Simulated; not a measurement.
A starting guess for Si$_{2}$Rh:

```
CELL_PARAMETERS angstrom
      4.20804     0.00000     0.00000
     -2.10402     3.64427     0.00000
      0.00000     0.00000     4.55631
ATOMIC_POSITIONS crystal
  Rh 0.00000 0.00000 0.00000
  Si 0.33333 0.66667 0.50000
  Si 0.66667 0.33333 0.50000
```

### Question
What pressure does PBE in a plane-wave PAW code find here?

### Answer
-17.2 GPa.

### Question
Cell and atoms are relaxed under the start's symmetry. What changes?

### Answer
The volume shrinks by 40.3 % and the energy changes by -972 meV/atom; space group P6/mmm. Structure at the end of this first relaxation, on a coarse k-mesh:
```
CELL_PARAMETERS angstrom
      4.23430     0.00000     0.00000
     -2.11715     3.66701     0.00000
      0.00000     0.00000     2.68738
ATOMIC_POSITIONS crystal
  Rh 0.00000 0.00000 0.00000
  Si 0.33333 0.66667 0.50000
  Si 0.66667 0.33333 0.50000
```

The cell is a constructed one: a structure type filled with these elements; neither database checked (COD, Materials Project) lists it. Whether it is the stable phase at ambient conditions was not checked. Symmetry was held in the PBE relaxation; its stability against distortions is not shown here. No spin polarisation was allowed.

Potentials: the later of the program's two PAW sets.
